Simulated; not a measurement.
# Zone-centre modes in Cs2AlInF6

Level of theory: DFT PBE, scalar-relativistic, plane waves, PAW. Cutoff 420 eV, Γ-centred 4×4×4 k-points, Gaussian smearing of 0.05 eV. No spin polarisation.

The starting cell (relaxed at this level; it needn't be the usual structure):

```
Cs Al In F
1.0
     0.00000    4.58630    4.58630
     4.58630    0.00000    4.58630
     4.58630    4.58630    0.00000
Cs Al In F
2 1 1 6
Direct
  0.75000 0.75000 0.75000
  0.25000 0.25000 0.25000
  0.00000 0.00000 0.00000
  0.50000 0.50000 0.50000
  0.79806 0.20194 0.20194
  0.20194 0.20194 0.79806
  0.20194 0.79806 0.79806
  0.20194 0.79806 0.20194
  0.79806 0.20194 0.79806
  0.79806 0.79806 0.20194
```

Harmonic modes by finite displacements of 0.02 Å, without the LO–TO term.

At this geometry, is the structure stable against these modes?

Yes: no mode is imaginary beyond 10 cm⁻¹, and only the three translations lie near zero.

List the wavenumbers in cm⁻¹.

0, 0, 0, 57, 57, 57, 60, 60, 60, 67, 67, 67, 72, 72, 72, 182, 182, 182, 278, 278, 278, 314, 314, 346, 346, 346, 485, 485, 485, 492.

Cost: 1 run of about 2 core-minutes, on Intel Xeon Processor @ 2.50GHz (Skylake/Cascade Lake) (shared hosts).